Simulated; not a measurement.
Total density of states per atom from plane-wave PAW r²SCAN+D4, in 0.25 eV bins, energy from the Fermi level:

```
E (eV)  states/eV/atom
------  --------------
-7.85             0.48
-7.60             0.09
-7.35             0.64
-7.10             1.10
-6.85             0.61
-6.60             1.86
-6.35             1.62
-6.10             0.70
-5.85             0.77
-5.60             0.92
-5.35             0.71
-5.10             1.07
-4.85             0.75
-4.60             1.14
-4.35             0.34
-4.10             0.38
-3.85             0.18
-3.60             0.00
-3.35             0.00
-3.10             0.00
-2.85             0.00
-2.60             0.00
-2.35             0.00
-2.10             0.00
-1.85             0.00
-1.60             0.00
-1.35             0.00
-1.10             0.00
-0.85             0.08
-0.60             0.23
-0.35             0.25
-0.10             0.28
0.15              0.36
0.40              0.21
0.65              0.17
0.90              0.26
1.15              0.26
1.40              0.30
1.65              0.31
1.90              0.31
2.15              0.60
2.40              0.78
2.65              0.65
2.90              0.90
3.15              0.95
3.40              0.62
3.65              0.85
3.90              0.85
4.15              0.71
```

**Question.** Which of these materials gives this?
A) Hf2NO2, M2XT2 MXene (fcc sites)-type layer
B) Hf2F2N, M2XT2 MXene (fcc sites)-type layer
C) NbGe2N4, MA2Z4 (prismatic core, outer Z over the empty site)-type layer
D) V2OSTe, V2Se2O-type layer

**Answer.** A, Hf2NO2, M2XT2 MXene (fcc sites)-type layer

Space group P-3m1 (M2XT2 MXene (fcc sites)-type). The layer was typed in or built on a layer type; whether it exists free-standing was not checked. The r²SCAN+D4 relaxation kept the symmetry of its start; whether a distortion lowers the energy is not shown. The workflow began spin-polarised and lost its moments. Spin–orbit coupling is left out wherever it is not named.

Potentials: the later of the program's two PAW sets.
